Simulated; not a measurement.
According to DFT-r²SCAN+D4 with PAW potentials, N in the hexagonal phase (P6_3/mmc; N on 4f) relaxes to a = 3.686 Å, c = 7.776 Å.

The Kohn–Sham gap is 7.91 eV (indirect). The valence maximum lies on the K–Γ line, 55 % of the way from K and the conduction minimum at M (3 equivalent valleys).

The workflow started from a Materials Project entry (that database holds measured and hypothetical structures alike); the Crystallography Open Database copy checked does not list it. It is not the usual solid phase (space group No. 205). The cell was relaxed with r²SCAN+D4 under the symmetry of its start; whether a distortion lowers the energy is not shown. The substance is a gas or liquid at ambient conditions.

Potentials: the later of the program's two PAW sets.
